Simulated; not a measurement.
**Question.** Bulk modulus by a P(V) fit from PBEsol minus that from r²SCAN (% of the latter), each on its own relaxed cell (plane waves, PAW; no spin–orbit coupling, no Hubbard U), over 22 phases of the class «intermetallics»: what sign and size do you expect?

**Answer.** Mean 2 %, median 2 %, mean absolute 3 %; eight in ten lie between -2 and 6 %, and 64 % are above zero.

Some cases that may be named, with their rank among the 22 from the lowest: Al2Cu, I4/mcm (Cu on 4a, Al on 8h) -4 % (rank 1); AlCo, CsCl type -2 % (rank 2); CoW, rock salt 2 % (rank 11); RuW, rock salt 3 % (rank 12); FePt, L1₀ or tetragonal B2 7 % (rank 21); AlAg, rock salt 10 % (rank 22).

The phases are those computed here (of each formula those with measured values and the lowest at some level), not a balanced benchmark, and neither functional is the truth. Pairs that end in unlike spin orders or unlike minima (c/a over 6 % apart, 30 % for weakly bound crystals), magnets with 4f shells, solids of gases and phases set aside for tests are left out.

2 of the phases carry moments, in the orders computed and without U.

Spin orders computed, not proven ground states: FePt, L1₀ or tetragonal B2 with PBEsol ferromagnetic; FePt, L1₀ or tetragonal B2 with r²SCAN ferromagnetic. Typed or built starts, not in the databases checked: CoW, rock salt; RuW, rock salt; AlAg, rock salt. Began spin-polarised and lost the moments: AlCo, CsCl type with PBEsol; CoW, rock salt with PBEsol; CoW, rock salt with r²SCAN. Unstable at this level: CoW, rock salt with PBEsol; RuW, rock salt with PBEsol; RuW, rock salt with r²SCAN; AlAg, rock salt with PBEsol; AlAg, rock salt with r²SCAN. All cells were relaxed under the symmetry of their starts (and spin orders); stability against distortions was not tested throughout. Named crystals with no word on spin ran without spin polarisation. Spin–orbit coupling is left out wherever it is not named.

Potentials: the earlier of the program's two PAW sets. The files were generated under PBE; for other functionals the program regenerates the frozen cores, and for LDA and PBEsol the local potential too.

The program is a plane-wave DFT code.
